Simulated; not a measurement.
PbI2 (CdI2 type)

```
CELL_PARAMETERS angstrom
      4.55992     0.00000     0.00000
     -2.27996     3.94901     0.00000
      0.00000     0.00000     7.05391
ATOMIC_POSITIONS crystal
  Pb 0.00000 0.00000 0.00000
  I  0.33333 0.66667 0.26672
  I  0.66667 0.33333 0.73328
```

E(V) scan at fixed shape, V₀ the volume above. The atoms relax within the cell's symmetry.

The numbers are results of r2SCAN+rVV10 (plane waves to 500 eV, PAW, scalar-relativistic), not measurements. k mesh 8×8×5 (Γ-centred), Fermi-Dirac smearing 0.05 eV. The energy includes the smearing's −TS. Compression counts positive. PbI2 was relaxed with its symmetry unable to fall. Spin-orbit coupling is left out, though I and Pb are heavy. ΔE is measured from the relaxed starting cell.

**Question.** Predict the ΔE (meV/atom) and P (GPa) at V/V₀ = 0.940, 0.970, 0.985, 1.015, 1.030, 1.045.

**Answer.** 
| V/V₀ | ΔE (meV/atom) | P (GPa) |
|---|---|---|
| 0.940 | 8.2 | 1.13 |
| 0.970 | 1.9 | 0.48 |
| 0.985 | 0.5 | 0.23 |
| 1.015 | 0.4 | -0.20 |
| 1.030 | 1.6 | -0.38 |
| 1.045 | 3.4 | -0.54 |

(A scan under strain: stresses follow from slopes of the energy per volume, elastic moduli from its curvatures.)
